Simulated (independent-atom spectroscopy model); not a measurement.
Model calculation of the angle-resolved photoelectron peak ratio of a uniform film on a substrate, with effective attenuation lengths from TPP-2M inelastic mean free paths (nominal band gaps) corrected for elastic scattering by the single-scattering albedo, Dirac-Hartree-Slater cross sections, magic-angle geometry in the dipole approximation. Angles are from the surface normal. Film ZnO (5.35 g/cm³) on MgO (3.58 g/cm³), photon energy 1486.7 eV, peaks Zn 2p3/2 (film) and Mg 1s (substrate).

Attenuation lengths: 0.897 nm for the film peak in the film, 0.491 nm for the substrate peak in the film and 0.545 nm in the substrate.

Question: The model is R = R∞·[1 − exp(−d/(L_f cos θ))]/exp(−d/(L_s cos θ)), with L_f and L_s the lengths of the film and substrate peaks in the film, and R∞ = 2.014 the ratio of the two bulk signals. How thick is the film?

| emission angle (°) | film/substrate ratio |
| --- | --- |
| 0 | 84.6 |
| 10 | 90.2 |
| 20 | 110 |
| 30 | 160 |
| 40 | 293 |

Answer: d = 1.9 nm. At normal emission 1 − exp(−d/L_f) = 0.880 and exp(−d/L_s) = 0.0209, which gives R ≈ 84.6.
